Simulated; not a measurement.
**FeCo (CsCl type): scan of one atom of the cell**

FeCo (CsCl type)

```xyz
2
Lattice="2.8450 0.0000 0.0000 0.0000 2.8450 0.0000 0.0000 0.0000 2.8450" Properties=species:S:1:pos:R:3 pbc="T T T"
Fe     0.0000     0.0000     0.0000
Co     1.4225     1.4225     1.4225
```

In each cell atom 1 (Fe, nearest neighbour Co at 2.464 Å; its periodic images, 2.8 Å or more away, move with it) moves by s·(-0.577, -0.577, -0.577) (towards the nearest neighbour), the rest being held.

Method: PBE (plane waves to 420 eV, PAW, scalar-relativistic). k mesh 13×13×13 (Γ-centred), Fermi-Dirac smearing 0.05 eV. The energy includes the smearing's −TS. Compression counts positive. Left out: 4 of 11 points, with atoms too close for the PAW data. With partly filled bands, energies and forces of such displacements shift with the k mesh and the smearing. F∥ is the force on the atom along that direction. FeCo was relaxed with its symmetry unable to fall. Relaxed FeCo ends ferromagnetic. The PAW data are the program's earlier set. Other magnetic orders were not checked, so this need not be the ground state. ΔE is measured from the undisplaced structure.

| s (Å) | ΔE (meV/cell) | moment (μB/cell) | F∥ (eV/Å) | P (GPa) |
|---|---|---|---|---|
| -0.444 | 805 | 4.26 | 4.549 | 15.3 |
| -0.296 | 309 | 4.36 | 2.330 | 5.7 |
| -0.148 | 71 | 4.48 | 0.991 | 1.3 |
| 0.000 | 0 | 4.53 | 0.000 | 0.0 |
| 0.148 | 71 | 4.48 | -0.991 | 1.3 |
| 0.296 | 309 | 4.36 | -2.330 | 5.7 |
| 0.444 | 805 | 4.26 | -4.549 | 15.3 |

Derived quantities:

* **Energy at s = 0.444 Å**: 805 meV/cell
* **Force along the line at s = -0.444 Å**: 4.55 eV/Å
* **Symmetry of the curve**: even: the same for both signs
* **Shape of the curve**: a single well with its minimum at or next to zero displacement
* **Force constant k = d²E/ds² at s = 0 (finite differences)**: 6.31 eV/Å²
* **Harmonic estimate at the end of the scan**: ½ks² = 622 meV/cell against the computed 805 meV/cell, so the well is stiffer than harmonic there
* **Zone-centre optical wavenumber from k**: 245 cm⁻¹

(A displaced cell: forces are minus the slopes of the energy, force constants its curvatures, and phonons follow from these.)
